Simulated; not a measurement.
Na$_{2}$S:
```
Na2S
1.0
    0.00000     3.25062     3.25062
    3.25062     0.00000     3.25062
    3.25062     3.25062     0.00000
Na S
2 1
Direct
  0.25000   0.25000   0.25000
  0.75000   0.75000   0.75000
  0.00000   0.00000   0.00000
```

Tensor components refer to the Cartesian frame of this cell.

Question: Give the high-frequency dielectric tensor and the Born effective charge tensors of the independent atoms from DFPT, the unnamed program at the PBEsol level (PAW).

Answer: 
ε∞:
```
3.55  0.00  0.00
0.00  3.55  0.00
0.00  0.00  3.55
```
Z* of atom 1 (Na), rows: field, columns: displacement, in e:
```
0.96  0.00  0.00
0.00  0.96  0.00
0.00  0.00  0.96
```
Z* of atom 3 (S), rows: field, columns: displacement, in e:
```
-1.91   0.00   0.00
 0.00  -1.91   0.00
 0.00   0.00  -1.91
```

Space group Fm-3m (anti-fluorite). The cell was relaxed with PBEsol under the symmetry of its start.

Potentials: the later of the program's two PAW sets.
